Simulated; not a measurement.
## AlB2-type CmSi₂

Level of theory: DFT, PBEsol, scalar-relativistic, collinear spin; plane waves to 420 eV with PAW datasets, Γ-centred 10×10×8 mesh, 0.05 eV Gaussian smearing; PAW files: the program's generated set soft_2.

```xyz
3
Lattice="4.0164 0.0000 0.0000 -2.0082 3.4783 0.0000 0.0000 0.0000 3.9002" Properties=species:S:1:pos:R:3 pbc="T T T"
Cm    0.0000    0.0000    0.0000
Si    0.0000    2.3189    1.9501
Si    2.0082    1.1594    1.9501
```

The start was a prototype's sites filled with these elements. The Crystallography Open Database lists the compound in space group I41/amd, so this is a trial structure.

Magnetic state: ferromagnetic, site spin moments Cm 6.35; Si -0.08 μB.

Question: Which orbitals carry the states at the Fermi level, and how many states are there?

Answer: Within 0.1 eV of it: Cm 5f 38 %, Si 3p 27 %, Cm 6d 24 % (shares among the projected shells). The density of states at the Fermi level is about 1.3 states/eV per cell, averaged over 0.3 eV.

Density of states (tetrahedra, averaged over 0.3 eV; states/eV per cell of 3 atoms; energy in eV from the Fermi level; projections on Löwdin-orthogonalised atomic orbitals, summed over sites):

```tsv
E	total	Cm 5f up	Cm 5f down	Si 3p	Cm 6d up	Cm 6d down
-6.70	0.4	0.0	0.0	0.2	0.0	0.0
-6.40	0.4	0.0	0.0	0.2	0.0	0.0
-6.10	0.5	0.0	0.0	0.2	0.0	0.0
-5.80	0.6	0.0	0.0	0.3	0.0	0.0
-5.50	0.6	0.0	0.0	0.4	0.0	0.0
-5.20	0.7	0.0	0.0	0.5	0.1	0.0
-4.90	1.2	0.0	0.0	0.8	0.1	0.1
-4.60	2.2	0.1	0.0	1.6	0.2	0.1
-4.30	1.4	0.1	0.0	1.0	0.1	0.1
-4.00	1.3	0.1	0.0	0.9	0.1	0.1
-3.70	1.4	0.1	0.0	0.9	0.1	0.1
-3.40	1.0	0.1	0.0	0.6	0.1	0.1
-3.10	1.2	0.3	0.0	0.6	0.1	0.1
-2.80	4.5	2.9	0.0	1.0	0.4	0.1
-2.50	13.1	11.5	0.0	0.9	0.3	0.2
-2.20	8.1	5.8	0.0	1.4	0.4	0.4
-1.90	2.7	1.0	0.0	0.8	0.4	0.4
-1.60	1.5	0.3	0.0	0.5	0.3	0.3
-1.30	1.2	0.1	0.1	0.4	0.2	0.3
-1.00	1.2	0.1	0.1	0.4	0.3	0.3
-0.70	1.0	0.1	0.1	0.3	0.2	0.1
-0.40	1.7	0.0	0.5	0.5	0.1	0.3
-0.10	1.4	0.0	0.5	0.4	0.1	0.2
0.20	1.8	0.1	0.7	0.4	0.2	0.2
0.50	2.7	0.1	1.2	0.5	0.3	0.2
0.80	5.1	0.1	3.7	0.4	0.3	0.2
1.10	7.7	0.0	6.6	0.3	0.2	0.2
1.40	6.4	0.0	5.4	0.3	0.3	0.2
1.70	2.0	0.0	0.8	0.3	0.4	0.1
2.00	2.7	0.0	1.1	0.4	0.4	0.2
```

Without a U the 5f levels of Cm lie too near the Fermi level, so their share of the states there, and what hangs on it, is overstated. These numbers lack spin–orbit coupling. The run wasn't fully tested for a lower electronic state. Site moments are of spin, integrated over atomic spheres. Only parallel moments were tried, so the real magnetic order may be another.

The run behind this (3 atoms in its input, 3 SCF iterations) took 7.7 s (wall time) on 4 threads (processor not recorded). The program was a development build.
